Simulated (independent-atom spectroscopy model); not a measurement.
Electron backscattering and penetration of Gd₂Br₃

Material: Gd₂Br₃, density 6.002 g/cm³ (from a cell in the Crystallography Open Database). Monte Carlo simulation with 6000 electron tracks, free-atom Dirac elastic cross sections and the Joy-Luo stopping power; no straggling, secondaries or channelling.

Input settings:

```yaml
task: "sem"
elements: ["Gd", "Br"]
counts: [2, 3]
density: 6.002   # g/cm^3
beam_energy: [10, 15, 50]   # keV
tilt: 0   # deg
```

Beam tilt 0° from the normal.

```
beam (keV)  backscatter coefficient  mean exit energy / beam energy  depth holding 99 % of tracks (nm)  median deposition depth (nm)  radius holding 90 % of exits (nm)
        10                     0.38                            0.73                                540                           160                                280
        15                     0.39                            0.74                               1000                           290                                560
        50                     0.42                            0.74                               7300                          2100                               3800
```

Run: 2.5 s of CPU time on 1 thread of Intel(R) Xeon(R) Processor @ 2.60GHz (shared host), peak memory 0.87 GiB.
